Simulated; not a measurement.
# How far is this LiBH4 from the hull?

The calculation used an electronic-structure code, DFT PBE, scalar-relativistic, plane waves, PAW. All cells share a 420 eV cutoff and Γ-centred k meshes spaced at most about 0.3 Å⁻¹ (2π included). No spin polarisation.

Formation energies are uncorrected and refer to the elements' standard structures at the same level (H₂ as a molecule).

These are static total energies at zero pressure. With hydrogen, zero-point motion can shift formation energies by some tens of meV/atom.

The competitors are the elements and 6 reference phases of this chemical system (from databases or known types: B5H9, BH3, LiB, LiB3, LiBH4, LiH), relaxed at the same level; some compounds that the Crystallography Open Database lists (B3H4, B3H5, LiB5H5, LiB6H6) aren't among them, so the margin is a lower bound.

The candidate was reached from: a relaxed cell, shaken at random and relaxed again.

```yaml
crystal:
  lattice:
    - [3.74382, -2.05622, 0.00000]
    - [3.74382, 2.05622, 0.00000]
    - [-3.40112, 0.00000, 6.57040]
  atoms:
    - { symbol: Li, position: [0.66220, 0.10134, 0.87457] }
    - { symbol: Li, position: [0.10134, 0.66220, 0.37457] }
    - { symbol: B, position: [0.92340, 0.57142, 0.00061] }
    - { symbol: B, position: [0.57142, 0.92340, 0.50061] }
    - { symbol: H, position: [0.05502, 0.31078, 0.08065] }
    - { symbol: H, position: [0.59402, 0.62761, 0.36960] }
    - { symbol: H, position: [0.31078, 0.05502, 0.58065] }
    - { symbol: H, position: [0.84783, 0.87906, 0.12767] }
    - { symbol: H, position: [0.15349, 0.52316, 0.92191] }
    - { symbol: H, position: [0.87906, 0.84783, 0.62767] }
    - { symbol: H, position: [0.62761, 0.59402, 0.86960] }
    - { symbol: H, position: [0.52316, 0.15349, 0.42191] }
```

Question: Where does it stand against these competitors?

Answer: Not the lowest form: another structure of the same formula lies lower. Its formation energy is -0.327 eV/atom. The lowest competing phase at this composition is this:

| phase | space group | source | share of atoms | ΔE_f (eV/atom) |
| --- | --- | --- | --- | --- |
| LiBH4 | Pnma (No. 62) | Materials Project | 1.0000 | -0.338 |

The candidate lies 11 meV/atom above this phase. Its margin to the true hull is at least that. The candidate matches no cell in the subsets of the Crystallography Open Database and the Materials Project at hand. That margin is within the range where metastable phases are often made. Checks: no imaginary mode on a 2×2×1 q mesh.
